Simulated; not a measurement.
# NaB under strains and displacements

Computed with an electronic-structure code, DFT PBEsol, scalar-relativistic, plane waves, PAW.

Cutoff 420 eV; k points 12×12×12 on the computed 2-atom cell (Γ-centred); Gaussian smearing, width 0.10 eV; no spin polarisation.

Reference cell:

```
CELL_PARAMETERS angstrom
0.00000 2.68387 2.68387
2.68387 0.00000 2.68387
2.68387 2.68387 0.00000
ATOMIC_POSITIONS crystal
Na 0.00000 0.00000 0.00000
B 0.50000 0.50000 0.50000
```

Each variant moves atoms of this cell by the vectors given, if any (Å), and then applies a symmetric strain (tensor components, Cartesian axes). The reference cell isn't relaxed at this level. Energies are per atom at zero smearing, counted from the lowest variant. Pressure is positive in compression.

1. strain (xx yy zz yz xz xy, %) 2.15 1.32 1.85 -1.24 3.00 2.79; moves: Na1 (-0.093, 0.035, 0.014); B2 (0.093, -0.035, -0.014)
2. strain (xx yy zz yz xz xy, %) 5.19 2.63 4.37 -0.03 -2.00 -0.99; moves: Na1 (0.182, -0.046, -0.165); B2 (-0.182, 0.046, 0.165)
3. strain (xx yy zz yz xz xy, %) -0.08 1.42 0.91 0.06 2.00 -1.42; moves: Na1 (0.013, 0.092, 0.037); B2 (-0.013, -0.092, -0.037)

```json
{"variant": "1", "ΔE (meV/atom)": "1.8", "P (GPa)": "-1.86", "largest force (eV/Å)": "0.38", "space group": "P1"}
{"variant": "2", "ΔE (meV/atom)": "126.5", "P (GPa)": "-1.25", "largest force (eV/Å)": "0.89", "space group": "P1"}
{"variant": "3", "ΔE (meV/atom)": "0.0", "P (GPa)": "-1.12", "largest force (eV/Å)": "0.43", "space group": "P1"}
```

Cost: 3 timed runs behind this (PBEsol single point; inputs of 2 atoms) took 50 to 53 s of wall time each, on one thread (processor not recorded). Launch command: `dft run input.yaml --threads 1 --pin off --max-ram 1331MiB --backend cpu --events-out ev --progress --plain --runs-dir out`. The program was a development build.
